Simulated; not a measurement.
In r²SCAN (plane waves, PAW), OsO2 in the rutile structure (P4_2/mnm) relaxes to a = 4.467 Å, c = 3.193 Å. Os has 6 nearest neighbours from 1.95 Å (octahedral); O has 3 nearest neighbours from 1.95 Å (trigonal planar). Its formation energy from the elements is -1.02 eV/atom, with no fitted shifts.

Electronic character: metallic (no gap).

The first step of the workflow began from a Materials Project structure, measured or hypothetical; the Crystallography Open Database files this formula in space group No. 136, but the cells were not matched. Whether it is the stable phase at ambient conditions was not checked. The r²SCAN relaxation kept the symmetry of its start; whether a distortion lowers the energy is not shown. The run is not spin-polarised. The references are the lowest solids computed at this level, not always the standard phases (solids in place of the gases). Spin–orbit coupling is left out wherever it is not named.

Potentials: the later of the program's two PAW sets.
